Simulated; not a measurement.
Input:

Input:
```yaml
crystal:
  lattice:
    - [-1.9613624062, 1.9613624062, 5.0405677927]
    - [1.9613624062, -1.9613624062, 5.0405677927]
    - [1.9613624062, 1.9613624062, -5.0405677927]
  atoms:
    - { symbol: Y, position: [0.0, 0.0, 0.0] }
    - { symbol: Co, position: [0.75, 0.25, 0.5] }
    - { symbol: Co, position: [0.25, 0.75, 0.5] }
    - { symbol: Ge, position: [0.6284473327, 0.6284473327, 0.0] }
    - { symbol: Ge, position: [0.3715526673, 0.3715526673, 0.0] }
kpoints:
  mp_grid: { grid: [15, 15, 15] }
hamiltonian:
  xc: r2scan
  pseudopotentials: { paw: { folder: ./paw }, kind: paw }
scf:
  occupations: { method: gaussian, width: 0.05 }
relax:
  f_tol: 0.01
  max_steps: 60
  cell: { stress_tol: 0.015 }
output: { eigenvalues: true }
```

Output (shortened):

```
basis.fft_grid_basis auto: the FFT boxes are laid along the combinations [[1, 0, 1], [0, 1, 1], [0, 0, 1]] of the cell's own vectors, 3.923, 3.923 and 5.753 Å …
Pseudopotential: Y, paw, valence charge 11
Pseudopotential: Co, paw, valence charge 17
Pseudopotential: Ge, paw, valence charge 14
Functional definition: r2SCAN
Crystal: 5 atoms, lattice volume = 77.563 Å³
Basis set: ecut = 500 eV, 2003 PW (Γ), FFT grids on a1+a3, a2+a3, a3, exchange–correlation on 120×120×180 points (64 copies of the dense FFT grid, shifted against one another)
Bands: 44, of which v1, the nominal top of the filled ones, is band 37 counted from 1 (36 counted from 0)
Symmetry: 16 space group operations
Space group: I4/mmm (ITA 139), of the structure as read, at distance tolerance 4.3e-5 Å
k-points: 288 of 3375
SCF iter   1: F=—  HF=-22731.824889 eV  |F-HF|=—  |Δ(HF+E_count)|=         —  Δρ=1.20e-1  dr2=1.20e1  dr2_τ=2.14e-1  ethr=3.10e-3  ⟨swp⟩=5.7  Hψ=41155  notcnv=0  defer=48
preconditioner: auto → Kerker (q_TF=auto, 2.701 Å⁻¹)
SCF iter   2: F=—  HF=-22732.500727 eV  |F-HF|=—  |Δ(HF+E_count)|=   6.76e-1  Δρ=1.31e-1  dr2=8.54e0  dr2_τ=1.26e-1  ethr=3.10e-3  ⟨swp⟩=3.0  Hψ=28024  notcnv=0  defer=523
SCF iter   3: F=—  HF=-22731.506431 eV  |F-HF|=—  |Δ(HF+E_count)|=   9.94e-1  Δρ=3.94e-2  dr2=1.63e0  dr2_τ=8.25e-3  ethr=3.10e-3  ⟨swp⟩=3.0  Hψ=27349  notcnv=0  defer=579
SCF iter   4: F=—  HF=-22731.412182 eV  |F-HF|=—  |Δ(HF+E_count)|=   9.42e-2  Δρ=9.76e-3  dr2=8.38e-2  dr2_τ=1.50e-3  ethr=2.23e-3  ⟨swp⟩=2.1  Hψ=16398  notcnv=0  defer=526
SCF iter   5: F=—  HF=-22731.429071 eV  |F-HF|=—  |Δ(HF+E_count)|=   1.69e-2  Δρ=1.08e-2  dr2=5.53e-2  dr2_τ=9.83e-4  ethr=1.15e-4  ⟨swp⟩=2.1  Hψ=21079  notcnv=0  defer=518
SCF iter   6: F=—  HF=-22731.427255 eV  |F-HF|=—  |Δ(HF+E_count)|=   1.82e-3  Δρ=3.42e-3  dr2=7.85e-3  dr2_τ=8.86e-5  ethr=7.57e-5  ⟨swp⟩=2.0  Hψ=17995  notcnv=0  defer=519
SCF iter   7: F=—  HF=-22731.428372 eV  |F-HF|=—  |Δ(HF+E_count)|=   1.12e-3  Δρ=2.30e-3  dr2=3.70e-3  dr2_τ=2.34e-5  ethr=1.07e-5  ⟨swp⟩=1.4  Hψ=12538  notcnv=0  defer=519
SCF iter   8: F=—  HF=-22731.428355 eV  |F-HF|=—  |Δ(HF+E_count)|=   1.71e-5  Δρ=6.48e-4  dr2=3.10e-4  dr2_τ=1.85e-6  ethr=5.06e-6  ⟨swp⟩=1.1  Hψ=12169  notcnv=0  defer=519
SCF iter  12: F=-22731.428359 eV  HF=-22731.428359 eV  |F-HF|=1.18e-9  |Δ(HF+E_count)|=   6.14e-8  Δρ=5.45e-6  dr2=2.49e-8  dr2_τ=4.73e-10  ethr=1.37e-10  ⟨swp⟩=9.5  Hψ=53707  notcnv=0
SCF 1 converged in 12 iterations: F = -22731.428359 eV  dr2 = 2.49e-8
relax step   1: F+E_penalty+E_count = -22731.42835936 eV  Δ(F+E_penalty+E_count) = +0.000e0 eV  max|allowed force component| = 5.789e-3 eV/Å  Δτ_max = 0.0000 Å  P = -0.003 GPa  Ω = 77.563 Å³  (12 SCF iters, dr2 threshold 1.00e-7 eV, accepted)
Crystal: 5 atoms, lattice volume = 77.552 Å³
iter 1 solved again at ethr=6.03e-9 eV; its pass at ethr=3.10e-3 eV (dr2=4.40e-6 eV) is discarded
SCF iter   1: F=—  HF=-22731.428364 eV  |F-HF|=—  |Δ(HF+E_count)|=         —  Δρ=7.92e-5  dr2=4.61e-6  dr2_τ=2.83e-6  ethr=6.03e-9  ⟨swp⟩=2.0  Hψ=52666  notcnv=0
preconditioner: auto → Kerker (q_TF=auto, 2.701 Å⁻¹)
SCF iter   2: F=—  HF=-22731.428368 eV  |F-HF|=—  |Δ(HF+E_count)|=   4.02e-6  Δρ=1.05e-4  dr2=5.42e-6  dr2_τ=7.27e-8  ethr=6.03e-9  ⟨swp⟩=2.0  Hψ=21607  notcnv=0
SCF iter   3: F=—  HF=-22731.428368 eV  |F-HF|=—  |Δ(HF+E_count)|=   5.24e-7  Δρ=2.53e-5  dr2=4.64e-7  dr2_τ=3.98e-9  ethr=6.03e-9  ⟨swp⟩=2.0  Hψ=15350  notcnv=0
SCF iter   4: F=—  HF=-22731.428368 eV  |F-HF|=—  |Δ(HF+E_count)|=   5.01e-9  Δρ=6.73e-6  dr2=4.85e-8  dr2_τ=1.07e-9  ethr=6.35e-10  ⟨swp⟩=1.5  Hψ=13002  notcnv=0
SCF iter   5: F=—  HF=-22731.428368 eV  |F-HF|=—  |Δ(HF+E_count)|=   5.77e-9  Δρ=5.03e-6  dr2=1.28e-8  dr2_τ=2.96e-10  ethr=6.65e-11  ⟨swp⟩=2.0  Hψ=15992  notcnv=0
SCF iter   6: F=-22731.428368 eV  HF=-22731.428368 eV  |F-HF|=7.28e-12  |Δ(HF+E_count)|=  6.00e-10  Δρ=8.74e-7  dr2=5.78e-10  dr2_τ=8.96e-12  ethr=1.26e-12  ⟨swp⟩=3.5  Hψ=50702  notcnv=0
SCF 2 converged in 6 iterations: F = -22731.428368 eV  dr2 = 5.78e-10
relax step   2: F+E_penalty+E_count = -22731.42836784 eV  Δ(F+E_penalty+E_count) = -8.480e-6 eV  max|allowed force component| = 8.973e-4 eV/Å  Δτ_max = 0.0004 Å  P = +0.010 GPa  Ω = 77.552 Å³  energy of the carried Pulay correction = +4.491e-6 eV  (6 SCF …
Crystal: 5 atoms, lattice volume = 77.552 Å³
iter 1 solved again at ethr=4.55e-8 eV; its pass at ethr=3.10e-3 eV (dr2=3.32e-5 eV) is discarded
SCF iter   1: F=—  HF=-22731.428365 eV  |F-HF|=—  |Δ(HF+E_count)|=         —  Δρ=1.39e-6  dr2=1.15e-9  dr2_τ=1.24e-10  ethr=4.55e-8  ⟨swp⟩=3.8  Hψ=81274  notcnv=0
preconditioner: auto → Kerker (q_TF=auto, 2.701 Å⁻¹)
SCF iter   2: F=—  HF=-22731.428363 eV  |F-HF|=—  |Δ(HF+E_count)|=   2.38e-6  Δρ=3.38e-6  dr2=7.66e-9  dr2_τ=4.83e-11  ethr=1.58e-12  ⟨swp⟩=3.1  Hψ=31995  notcnv=0
SCF iter   3: F=—  HF=-22731.428363 eV  |F-HF|=—  |Δ(HF+E_count)|=  5.20e-10  Δρ=8.20e-7  dr2=6.06e-10  dr2_τ=1.60e-11  ethr=1.58e-12  ⟨swp⟩=2.0  Hψ=15967  notcnv=0
SCF iter   4: F=—  HF=-22731.428363 eV  |F-HF|=—  |Δ(HF+E_count)|=  1.60e-10  Δρ=4.74e-7  dr2=1.36e-10  dr2_τ=2.87e-12  ethr=1.00e-12  ⟨swp⟩=2.0  Hψ=16614  notcnv=0
SCF iter   5: F=—  HF=-22731.428363 eV  |F-HF|=—  |Δ(HF+E_count)|=  4.37e-11  Δρ=5.23e-7  dr2=1.64e-10  dr2_τ=1.17e-12  ethr=1.00e-12  ⟨swp⟩=1.1  Hψ=12703  notcnv=0
SCF iter   6: F=—  HF=-22731.428363 eV  |F-HF|=—  |Δ(HF+E_count)|=  1.46e-11  Δρ=1.24e-7  dr2=1.04e-11  dr2_τ=1.10e-13  ethr=1.00e-12  ⟨swp⟩=1.0  Hψ=12672  notcnv=0
SCF iter   7: F=-22731.428363 eV  HF=-22731.428363 eV  |F-HF|=7.28e-12  |Δ(HF+E_count)|=  7.28e-12  Δρ=1.72e-8  dr2=1.06e-13  dr2_τ=9.09e-15  ethr=1.00e-12  ⟨swp⟩=5.0  Hψ=52045  notcnv=0
SCF 3 converged in 7 iterations: F = -22731.428363 eV  dr2 = 1.06e-13
relax step   3: F+E_penalty+E_count = -22731.42836253 eV  Δ(F+E_penalty+E_count) = +5.313e-6 eV  max|allowed force component| = 9.016e-4 eV/Å  Δτ_max = 0.0000 Å  P = +0.010 GPa  Ω = 77.552 Å³  stress off target by 1.00e-2 GPa  SCF on the basis re-selected at …
basis re-selected at this cell: Δ(F+E_penalty+E_count) = +5.313e-6 eV, ΔP =  0.000 GPa vs the last step
the relaxation is at rest under the 16 symmetry operations that the run kept from its start: a minimum is not shown …
SCF converged after 7 iterations
Stability not checked: this state was not tested for a lower state beside it, because too few of the mixer's solves of this state at the end of the SCF gave a …
Free energy (F): -22731.428363 eV
Harris-Foulkes:  -22731.428363 eV  (|F-HF|=7.28e-12)
Internal energy: -22731.425795 eV  (E = F + TS)
E sigma→0 (E₀):  -22731.427079 eV
Entropy (-TS):   -0.002568 eV (-0.514 meV/atom)
Fermi energy:    14.801711 eV
--- Per-component energies (eV) ---
  E_band       = -863.430148
  E_kinetic    = 1096.460773
  E_local      = -11550.325206  (includes V_loc(G=0)·N_el)
  E_nonlocal   = 1346.519035
  E_hartree    = 5329.932570
  E_xc         = -482.710786
  E_vxc        = -629.995579  (∫ρ·V_xc dr)
  E_paw        = -10063.692561  (= ΣΔE_a)
  E_vpaw       = -1825.098347  (= ΣTr[D̂ρ^β])
  E_aug_tail   = -0.000154  (compensation charges beyond the density's cutoff)
  E_vtau       = 39.144176  (kinetic-family band-sum trace: ∫τ·v_τ [+ j·A + Jᵃ·Aᵃ] dr)
  E_ewald      = -8404.693583
  E_core_change = -2.915885  (= ΣΔE_core)
  E_smearing   = -0.002568  (= −TS)
  E_closure    = 0.000000  (closes the sum)
  Σ components = -22731.428363   (vs F -22731.428363, Δ=0.00e0)
  [band-id]    e_kinetic+e_local+e_nonlocal+2·e_hartree+e_vxc+e_vpaw+e_augmentation_tail+e_vtau = -863.430161   (vs E_band -863.430148, Δ=-1.32e-5)
--- Forces (eV/Å), atoms counted from 1 ---
  atom   1  Y      0.00000000     0.00000000     0.00000000
  atom   2  Co     0.00000000     0.00000000     0.00000000
  atom   3  Co     0.00000000     0.00000000     0.00000000
  atom   4  Ge     0.00000000     0.00000000    -0.00090163
  atom   5  Ge     0.00000000     0.00000000     0.00090163
  max |Σ_I F_I| component: 2.17e-17 eV/Å
--- Stress (GPa, compression-positive) ---
        0.009941       0.000000       0.000000
        0.000000       0.009941       0.000000
        0.000000       0.000000       0.010020
  P = ⅓ Tr σ = 0.0100 GPa (0.100 kbar)
--- Band table (eV; the first three rows and the last of 288) ---
  k-point 0: bands = ["-83.4602", "-83.4507", "-45.4469", "-45.4469", "-45.3928", "-45.3928", "-45.2388", "-45.2270", "-29.3311", "-10.2076", "-10.1607", "-10.1607", "-10.0936", "-10.0936", "-10.0882", "-10.0848", "-10.0727", "-10.0578", "-10.0543", …
  k-point 1: bands = ["-83.4599", "-83.4509", "-45.4472", "-45.4443", "-45.3955", "-45.3926", "-45.2385", "-45.2273", "-29.3303", "-10.2076", "-10.1613", "-10.1601", "-10.0940", "-10.0936", "-10.0878", "-10.0841", "-10.0742", "-10.0569", "-10.0545", …
  k-point 2: bands = ["-83.4593", "-83.4514", "-45.4480", "-45.4371", "-45.4029", "-45.3920", "-45.2377", "-45.2280", "-29.3283", "-10.2075", "-10.1628", "-10.1586", "-10.0951", "-10.0933", "-10.0869", "-10.0823", "-10.0780", "-10.0580", "-10.0521", …
  k-point 287: bands = ["-83.4600", "-83.4507", "-45.4463", "-45.4463", "-45.3935", "-45.3934", "-45.2386", "-45.2271", "-29.3304", "-10.2118", "-10.1677", "-10.1674", "-10.0943", "-10.0860", "-10.0857", "-10.0783", "-10.0644", "-10.0636", "-10.0479", …
--- Relaxed structure (2 steps of the walk, 2 accepted, 1 SCFs on fresh bases) ---
  F+E_penalty+E_count = -22731.42836253 eV   max|allowed force component| = 9.016e-4 eV/Å   (the final SCF, on the basis selected at the relaxed cell)
  cell:  # Å, volume = 77.5521 Å³
    - [-1.9610722819912239, 1.9610722819912239, 5.041342777173897]
    - [1.9610722819912239, -1.9610722819912239, 5.041342777173897]
    - [1.9610722819912239, 1.9610722819912239, -5.041342777173897]
  atoms:
    - { symbol: Y, position: [0.0, 0.0, 0.0] }
    - { symbol: Co, position: [0.75, 0.25000000000000006, 0.5] }
    - { symbol: Co, position: [0.25000000000000006, 0.75, 0.5] }
    - { symbol: Ge, position: [0.6284102159542257, 0.6284102159542257, 0.0] }
    - { symbol: Ge, position: [0.3715897840457743, 0.3715897840457743, 0.0] }
```

Cost: very roughly 5 core-minutes on shared cores.

The first step of the workflow began from a Materials Project structure, measured or hypothetical; the Crystallography Open Database copy checked does not list it. Whether it is the stable phase at ambient conditions was not checked. The r²SCAN relaxation kept the symmetry of its start; its stability against distortions is not shown here. The run is not spin-polarised. Scalar-relativistic: spin–orbit coupling is off unless named, which matters more the heavier the elements.

Potentials: the earlier of the program's two PAW sets. The files were generated under PBE; for other functionals the program regenerates the frozen cores, and for LDA and PBEsol the local potential too.

The program is a plane-wave DFT code.
